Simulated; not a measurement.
Crystals of one structure type (zinc blende) and one family of elements, relaxed and computed with PBEsol in a plane-wave PAW code.

```json
[
 {"crystal": "AlSb", "K_Hill (GPa)": "53.9", "G_Hill (GPa)": "29.0"},
 {"crystal": "GaAs", "K_Hill (GPa)": "69.4", "G_Hill (GPa)": "43.3"},
 {"crystal": "AlAs", "K_Hill (GPa)": "72.3", "G_Hill (GPa)": "?"},
 {"crystal": "AlP", "K_Hill (GPa)": "86.9", "G_Hill (GPa)": "45.7"},
 {"crystal": "BAs", "K_Hill (GPa)": "140", "G_Hill (GPa)": "129"},
 {"crystal": "GaN", "K_Hill (GPa)": "188", "G_Hill (GPa)": "106"},
 {"crystal": "BN", "K_Hill (GPa)": "385", "G_Hill (GPa)": "388"}
]
```

Problem. Fit a straight line to ln G against ln K and predict the withheld value.

Solution. Least squares on the 6 shown rows: ln G = 1.28 × ln K + (-1.742), with a scatter of 18 %. For AlAs this gives 42.0. The run itself gave 39.6, within the scatter.

All cells were relaxed under the symmetry of their starts (and spin orders); stability against distortions was not tested throughout. Spin–orbit coupling is left out wherever it is not named.

Potentials: the later of the program's two PAW sets.
